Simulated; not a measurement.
**MnSn2, before and after**

A trial structure of MnSn2 was built thus: random cell by space group and Wyckoff sites (P6_3mc, No. 186). Its size is a rough estimate.

start.cif

```cif
data_structure
_symmetry_space_group_name_H-M 'P6_3mc'
_symmetry_Int_Tables_number 186
_cell_length_a 4.9905
_cell_length_b 4.9905
_cell_length_c 6.8732
_cell_angle_alpha 90.000
_cell_angle_beta 90.000
_cell_angle_gamma 120.000
_cell_volume 148.24
loop_
_atom_site_label
_atom_site_type_symbol
_atom_site_symmetry_multiplicity
_atom_site_Wyckoff_symbol
_atom_site_fract_x
_atom_site_fract_y
_atom_site_fract_z
_atom_site_occupancy
Mn1 Mn 2 b 0.33333 0.66667 0.76637 1
Sn1 Sn 2 a 0.00000 0.00000 0.03114 1
Sn2 Sn 2 b 0.33333 0.66667 0.27493 1
```

Theory: DFT PBE, scalar-relativistic, plane waves, PAW. Cutoff 420 eV, Gaussian smearing, Γ-centred meshes. Cell and atoms relax first on a coarse mesh and then on a finer one. In between, the cell is made exact in the group found at 0.06 Å. In metals the finer mesh still leaves noise of several meV/atom or more. The steps can't lower the symmetry of their start. Collinear spin, starting moments Mn 4.0 (×2) μB.

end.cif

```cif
data_structure
_symmetry_space_group_name_H-M 'P6_3mc'
_symmetry_Int_Tables_number 186
_cell_length_a 4.5133
_cell_length_b 4.5133
_cell_length_c 8.1087
_cell_angle_alpha 90.000
_cell_angle_beta 90.000
_cell_angle_gamma 120.000
_cell_volume 143.05
loop_
_atom_site_label
_atom_site_type_symbol
_atom_site_symmetry_multiplicity
_atom_site_Wyckoff_symbol
_atom_site_fract_x
_atom_site_fract_y
_atom_site_fract_z
_atom_site_occupancy
Mn1 Mn 2 b 0.33333 0.66667 0.68530 1
Sn1 Sn 2 a 0.00000 0.00000 0.06340 1
Sn2 Sn 2 b 0.33333 0.66667 0.32374 1
```

The symmetry stays P6_3mc (No. 186). The volume per atom shrinks by 3.5 %, from 24.7 to 23.8 Å³. The shortest distance goes from 2.88 Å (Mn–Sn) to 2.79 Å (Mn–Sn). The ratio c/a of the conventional cell changes by a factor of 1.30. The energy falls by about 0.11 eV/atom (the start's value is from the coarse mesh).

```
Volume per atom                            : 23.84 Å³
Density                                    : 6.79 g/cm³
Formation energy                           : +0.26 eV/atom
Gap on the 12×12×6 mesh of the 6-atom cell : 0 eV (a metal)
Net moment per atom                        : 1.19 μB
Moment by site                             : Mn 3.5 (×2) μB
```

The zero of energy is the elements' standard structures at the same level; no fitted shifts are applied. The references include grey tin. It can't be a ground state, since the elements alone are lower.

The last run used collinear spin and Gaussian smearing of 0.10 eV. Another magnetic order may lie lower. Symmetry constrained the relaxation, so the result can be a saddle point. In all, the 3 runs took 3.8 min on 4 threads of Intel(R) Xeon(R) Platinum 8488C (Sapphire Rapids) (shared host). Site moments count only spheres around the atoms; the net moment includes the space between them.
